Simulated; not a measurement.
Ge₂Mo:
```xyz
6
Lattice="0.0000 4.2073 4.4444 2.3905 0.0000 4.4444 2.3905 4.2073 0.0000" Properties=species:S:1:pos:R:3 pbc="T T T"
Ge     2.3905     5.5944     4.4444
Ge     2.3905     2.8201     4.4444
Ge     3.5858     4.9237     6.6666
Ge     3.5858     7.6980     6.6666
Mo     0.0000     0.0000     0.0000
Mo     1.1953     2.1036     2.2222
```

Relaxed with PBEsol. Special points in fractions of this cell's reciprocal vectors: Γ (0.000, 0.000, 0.000); Y (0.500, 0.000, 0.500); T (1.000, 0.500, 0.500); Z (0.500, 0.500, 0.000); Σ0 (0.000, 0.403, 0.403); U0 (1.000, 0.597, 0.597); C0 (0.500, 0.242, 0.742); A0 (0.500, 0.758, 0.258); L (0.500, 0.500, 0.500).

Task: List the band energies nearest the Fermi level at these points for plane-wave PAW PBEsol.

Result: In eV from the Fermi level; about four levels below and three above (degenerate sets whole), none deeper than 8.9 eV; points with the same levels are listed once.

```json
[
 {"k": "Γ", "below": "-3.00 -2.37 -2.26 -2.20", "above": "0.30 1.37 2.06"},
 {"k": "Y", "below": "-2.70 -2.70 -0.29 -0.29", "above": "1.59 1.59 2.21 2.21"},
 {"k": "T", "below": "-2.23 -2.23 -0.75 -0.75", "above": "0.79 0.79 1.49 1.49"},
 {"k": "Z", "below": "-2.01 -2.01 -1.02 -1.02", "above": "2.30 2.30 2.37 2.37"},
 {"k": "Σ0", "below": "-1.61 -1.54 -0.78 -0.77", "above": "0.23 1.22 1.62"},
 {"k": "C0", "below": "-3.07 -3.07 -2.72 -2.72", "above": "0.02 0.02 0.50 0.50"},
 {"k": "L", "below": "-2.68 -1.78 -1.50 -0.38", "above": "0.04 0.35 0.95"}
]
```

Space group Fddd. A made-up cell: these elements were put on the sites of a structure type; neither database checked (COD, Materials Project) lists it. COD files the formula under space group No. 62. Its standing as an ambient phase is unchecked. The PBEsol relaxation kept the symmetry of its start; its stability against distortions is not shown here. No spin polarisation was allowed. Scalar-relativistic: spin–orbit coupling is off unless named, which matters more the heavier the elements.

Potentials: the earlier of the program's two PAW sets. The files were generated under PBE; for other functionals the program regenerates the frozen cores, and for LDA and PBEsol the local potential too.
